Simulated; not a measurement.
# How far is this ZnSe₃ from the hull?

These are results of DFT PBE, scalar-relativistic, plane waves, PAW, not measurements. All cells share a 420 eV cutoff and Γ-centred k meshes spaced at most about 0.3 Å⁻¹ (about 0.25 or finer for metals, 2π included). No spin polarisation.

Energies over the elements count from the elements' standard structures at the same level, with no fitted energy shifts.

All energies are static (0 K, no zero-point motion). The reference form of Se is held partly by dispersion forces, which this level lacks.

The competitors are the elements and 2 reference phases of this chemical system (from databases or known types: ZnSe, ZnSe2), relaxed at the same level; other known phases may be missing.

The candidate was reached from: random cell.

```
Zn Se
1.0
    -2.75930    2.75930    2.75930
     2.75930   -2.75930    2.75930
     2.75930    2.75930   -2.75930
Zn Se
1 3
Cartesian
  0.0000 0.0000 0.0000
  2.7593 0.0000 0.0000
  0.0000 2.7593 0.0000
  0.0000 0.0000 2.7593
```

Q: Is it stable, and against what?

A: Not stable. Its formation energy is -0.107 eV/atom. The lowest competing mixture at this composition is this:

| phase | space group | source | share of atoms | ΔE_f (eV/atom) |
| --- | --- | --- | --- | --- |
| Se | - | element | 0.5000 | 0.000 |
| ZnSe | F-43m (No. 216) | Materials Project | 0.5000 | -0.713 |

The mixture lies at -0.356 eV/atom, and the candidate lies 0.25 eV/atom above it. The candidate matches no cell in the subsets of the Crystallography Open Database and the Materials Project at hand. The margin is far too high for a likely synthesis.
